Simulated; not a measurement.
**A decomposition energy, worked out: Na2FeO2**

The calculation used DFT PBE, scalar-relativistic, plane waves, PAW. Settings: cutoff 420 eV, Γ-centred meshes spaced at most about 0.3 Å⁻¹, and about 0.25 Å⁻¹ or finer for metals (2π included), Gaussian smearing. Spin is collinear.

Formation energies are uncorrected and refer to the elements' standard structures at the same level (O₂ as a molecule).

Temperature and zero-point effects are left out. No Hubbard U is applied to the 3d shell of Fe. The magnetic state reached may not be the lowest.

A trial structure of Na2FeO2 (reached from: random cell; relaxed: space group P4/mmm (No. 123), a = 3.956 Å, c = 4.431 Å) has a formation energy of -0.759 eV/atom. At its composition the lowest mixture among the elements and 21 reference phases computed alike (known compounds that weren't computed, and may change it: Fe25O32, Fe7O9, Fe8O17, FeO3, Na4Fe2O5, Na9Fe2O7) consists of these:

| phase | source | ΔE_f (eV/atom) |
| --- | --- | --- |
| Fe (solid) | element | -0.002 |
| Na3FeO3 (P2_1/c) | Materials Project | -1.439 |

The lowest database cell of Fe (-0.002) lies slightly below the reference, hence the non-zero entry.

Question: Write the balanced decomposition and find its energy per atom, per formula unit and per mole of formula units.

Answer: Balancing Na, Fe and O gives 3 Na2FeO2 → Fe + 2 Na3FeO3. The left side holds 15 atoms, and the products take 1/15 (Fe) and 14/15 (Na3FeO3) of them. The mixture therefore lies at 1/15 × (-0.002) + 14/15 × (-1.439) = -1.343 eV/atom. The reaction energy is -1.343 − (-0.759) = -0.584 eV/atom. Times 5 atoms that is -2.920 eV per Na2FeO2, and times 96.485 it is -282 kJ per mole of Na2FeO2. Decomposition is downhill, so the trial structure is unstable against this mixture.
